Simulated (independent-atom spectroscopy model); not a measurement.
## Ion backscattering of BaLaCuS₃

Material: BaLaCuS₃, density 5.038 g/cm³ (from a DFT-relaxed cell). Calculated for a thin film: kinematic factor at the mean atomic weight, Rutherford cross section in the laboratory frame with L'Ecuyer screening, area = atoms × cross section. Energy loss, isotope splitting and nuclear resonances are left out, resolution is ideal, and atoms about as light as the ion give no peak.

Conditions: 1 MeV ⁴He ions, scattering angle 120°.

```
energy (keV)  assignment  relative intensity  kinematic factor  cross section (b/sr)
         686           S                23.7            0.6861                  2.31
         828          Cu                26.1            0.8276                  7.64
         916          Ba                96.6            0.9162                  28.2
         917          La               100.0            0.9172                  29.3
```

Task: How do the shares of the listed intensity compare with the atomic fractions?

Result: La: 40.6 % of the intensity, 16.7 % of the atoms; Ba: 39.2 % of the intensity, 16.7 % of the atoms; Cu: 10.6 % of the intensity, 16.7 % of the atoms; S: 9.6 % of the intensity, 50.0 % of the atoms. The Rutherford cross section grows roughly as Z².
